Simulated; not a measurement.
Pt:
```
CELL_PARAMETERS angstrom
      2.50185     0.00000     0.00000
      0.00000     2.50185     0.00000
      0.00000     0.00000    26.00000
ATOMIC_POSITIONS crystal
  Pt 0.00000 0.00000 0.50000
```
The run is spin-polarised; directions of the spins, atom by atom: ↑.
Free-standing layer in the xy plane with vacuum along z and no interaction between images.

In-plane strain on the r²SCAN+D4-relaxed layer, atoms relaxed; r²SCAN+D4 (plane waves, PAW). Strained cells keep their symmetry and size, so buckling under compression is not allowed; words on stability below refer to the unstrained layer.

| strain x / y (%) | ΔE (meV/atom) | tension xx (N/m) | tension yy (N/m) | work function (eV) |
|---|---|---|---|---|
| -4 / -4 | ___ | ___ | ___ | ___ |
| -2 / -2 | 30.7 | -4.23 | -4.23 | 6.22 |
| -1 / 0 | 3.0 | -1.52 | -0.40 | 6.28 |
| 0 / 0 | 0.0 | 0.00 | 0.00 | 6.29 |
| 1 / 0 | 3.0 | 1.50 | 0.36 | 6.31 |
| 2 / 2 | 28.1 | 3.41 | 3.41 | 6.35 |
| 4 / 4 | ___ | ___ | ___ | ___ |

Question: Complete the blanks.

Answer: 
- -4 / -4, ΔE (meV/atom): 139.2
- -4 / -4, tension xx (N/m): -10.68
- -4 / -4, tension yy (N/m): -10.68
- -4 / -4, work function (eV): 6.11
- 4 / 4, ΔE (meV/atom): 104.6
- 4 / 4, tension xx (N/m): 5.94
- 4 / 4, tension yy (N/m): 5.94
- 4 / 4, work function (eV): 6.39

Space group P4/mmm (flat square-type). The layer was typed in or built on a layer type; whether it exists free-standing was not checked. It is flat by the symmetry kept. Symmetry was held in the r²SCAN+D4 relaxation; whether a distortion lowers the energy is not shown. The final state is ferromagnetic, the only order run, not a proven ground state. The cell computed holds one magnetic atom, so no antiferromagnetic order was within reach. Other orbital occupations within this spin state were not tried. The pairwise dispersion correction was not fitted to metals. Scalar-relativistic: spin–orbit coupling is off unless named, which matters more the heavier the elements.

Potentials: the later of the program's two PAW sets.
